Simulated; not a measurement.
SnO2 (rutile, P4_2/mnm), DFT-PBEsol with PAW potentials. The conduction-band minimum lies at Γ, with 1 equivalent valley. Second derivatives d²E/dk² of the lowest band at one valley (eV·Å²), along Cartesian directions:

```csv
direction,d²E/dk²
[100],40.89
[010],40.89
[001],45.28
[110],40.89
[101],43.09
[011],43.09
```

Task: Find the principal effective masses, the density-of-states mass and the conductivity mass.

Result: Off-diagonal terms follow from H_xy = H[110] − (H_xx + H_yy)/2, and m*/mₑ = 7.620 eV·Å² over each eigenvalue: 0.17, 0.19, 0.19. One valley's DOS mass (m₁m₂m₃)^(1/3) = 0.18, conductivity mass 3/(Σ 1/mᵢ) = 0.18 mₑ.

Task: What effective density of states Nc follows at 300 K for parabolic valleys?

Result: Nc = 2.509e19 × 1 × (0.18)^(3/2) ≈ 1.9e18 cm⁻³.

The PBEsol relaxation kept the symmetry of its start. Scalar-relativistic: spin–orbit coupling is off unless named, which matters more the heavier the elements.

Potentials: the earlier of the program's two PAW sets. The files were generated under PBE; for other functionals the program regenerates the frozen cores, and for LDA and PBEsol the local potential too.

Edges and masses are those of Kohn–Sham bands, whose gap is no quasiparticle gap.
